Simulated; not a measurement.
**K2LiYBr6 (Fm-3m), zone-centre modes**

Method: DFT PBE, scalar-relativistic, plane waves, PAW. Cutoff 420 eV, Γ-centred 4×4×4 k-points, Gaussian smearing of 0.05 eV. No spin polarisation.

Zero of the scan (relaxed at this level; it needn't be the usual structure):

```yaml
crystal:
  lattice:
    - [0.00000, 5.50865, 5.50865]
    - [5.50865, 0.00000, 5.50865]
    - [5.50865, 5.50865, 0.00000]
  atoms:
    - { symbol: K, position: [0.75000, 0.75000, 0.75000] }
    - { symbol: K, position: [0.25000, 0.25000, 0.25000] }
    - { symbol: Li, position: [0.50000, 0.50000, 0.50000] }
    - { symbol: Y, position: [0.00000, 0.00000, 0.00000] }
    - { symbol: Br, position: [0.74754, 0.25246, 0.25246] }
    - { symbol: Br, position: [0.25246, 0.25246, 0.74754] }
    - { symbol: Br, position: [0.25246, 0.74754, 0.74754] }
    - { symbol: Br, position: [0.25246, 0.74754, 0.25246] }
    - { symbol: Br, position: [0.74754, 0.25246, 0.74754] }
    - { symbol: Br, position: [0.74754, 0.74754, 0.25246] }
```

Harmonic modes by finite displacements of 0.02 Å, without the LO–TO term.

**Question.** At this geometry, is the structure stable against these modes?

**Answer.** No: 6 modes are unstable, the strongest at 37i cm⁻¹.

**Question.** List the wavenumbers in cm⁻¹.

**Answer.** 37i, 37i, 37i, 23i, 23i, 23i, 0, 0, 0, 8, 8, 8, 37, 37, 37, 80, 80, 80, 81, 81, 81, 129, 129, 166, 166, 166, 177, 216, 216, 216.

Cost: 1 run of about 1.5 core-minutes, on Arm Neoverse V2 (shared hosts).